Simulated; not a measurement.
Given:

TiGe2:
```cif
data_Ge2Ti
_chemical_formula_sum 'Ti1 Ge2'
_space_group_name_H-M_alt 'P 1'
_space_group_IT_number 1
_cell_length_a 4.58215
_cell_length_b 4.58215
_cell_length_c 2.63637
_cell_angle_alpha 90.000
_cell_angle_beta 90.000
_cell_angle_gamma 120.000
loop_
_space_group_symop_operation_xyz
  'x, y, z'
loop_
_atom_site_label
_atom_site_type_symbol
_atom_site_fract_x
_atom_site_fract_y
_atom_site_fract_z
_atom_site_occupancy
Ti1 Ti 0.00000 0.00000 0.00000 1
Ge1 Ge 0.33333 0.66667 0.50000 1
Ge2 Ge 0.66667 0.33333 0.50000 1
```

This is the PBE+D3(BJ)-relaxed structure.

Q: All from DFT-PBE+D3(BJ) with PAW potentials, unless another level is named. Estimate the electronic character.

A: metallic (no gap).

Q: Predict the density of states at the Fermi level.

A: 0.61 states/eV per atom (mean over ±0.08 eV).

Q: Give the formation energy from the elements (no fitted shifts).

A: -0.16 eV/atom.

Q: And the gap with spin–orbit coupling?

A: none (metallic).

Space group P6/mmm. A made-up cell: these elements were put on the sites of a structure type; neither database checked (COD, Materials Project) lists it. COD files the formula under space group No. 70. Its standing as an ambient phase is unchecked. The cell was relaxed with PBE+D3(BJ) under the symmetry of its start; its stability against distortions is not shown here. No spin polarisation was allowed. The references are the lowest solids computed at this level, not always the standard phases. Scalar-relativistic: spin–orbit coupling is off unless named, which matters more the heavier the elements.

Potentials: the later of the program's two PAW sets.
